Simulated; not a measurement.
## ThSb (rocksalt structure)

The computed numbers are results of LDA, scalar-relativistic (no spin polarisation) in a plane-wave PAW code at 420 eV, 8×8×8 k-mesh, Gaussian smearing of 0.05 eV. The datasets are the program's generated set soft_2.

```
CELL_PARAMETERS angstrom
0.00000 3.12910 3.12910
3.12910 0.00000 3.12910
3.12910 3.12910 0.00000
ATOMIC_POSITIONS crystal
Th 0.50000 0.50000 0.50000
Sb 0.00000 0.00000 0.00000
```

The start was a prototype's sites filled with these elements; the Crystallography Open Database holds the compound in this structure.

Cell and atoms are those of this level's equilibrium.

The cell has space group Fm-3m (read at 0.01 Å). In it the stress is 0.00, 0.00, 0.00, 0.00, 0.00, 0.00 GPa and the largest force component 0.000 eV/Å. Each change below starts from this cell, without further relaxation. Stress is in GPa, positive in compression, in the order xx, yy, zz, yz, xz, xy; energies are counted from the cell above and are free energies with the smearing's entropy, which match forces and stress in a metal.

Problem. What happens when atom 1 (Th) is moved by 0.02 Å along x?

Solution. The energy changes by 1.6 meV per cell, and the force on it along the shift is -0.160 eV/Å (−F/u = 8.02 eV/Å²). Stress: 0.04, 0.00, 0.00, 0.00, 0.00, 0.00.
```tsv
atom	Fx (eV/Å)	Fy	Fz
Th1	-0.160	0.000	0.000
Sb2	0.160	0.000	0.000
```
In a harmonic crystal the energy would rise by −½F·u = ½ × 8.02 × 0.02² eV = 1.6 meV, which matches.

Problem. A single strain component, atoms carried along, gave the stress -0.23, -0.23, -2.13, 0.00, 0.00, 0.00. Which component, and about how large?

Solution. An engineering strain of 1 % in zz; the energy changes by 4.1 meV per cell.

Spin–orbit coupling, which matters for such heavy elements, is left out. The cell is a metal with an odd number of electrons, and spin polarisation wasn't tried.

Run times: 3 timed runs behind this (LDA single point; inputs of 2 atoms) took 1.9 to 3.4 s of wall time each, on 4 threads (processor not recorded). The program was a development build.
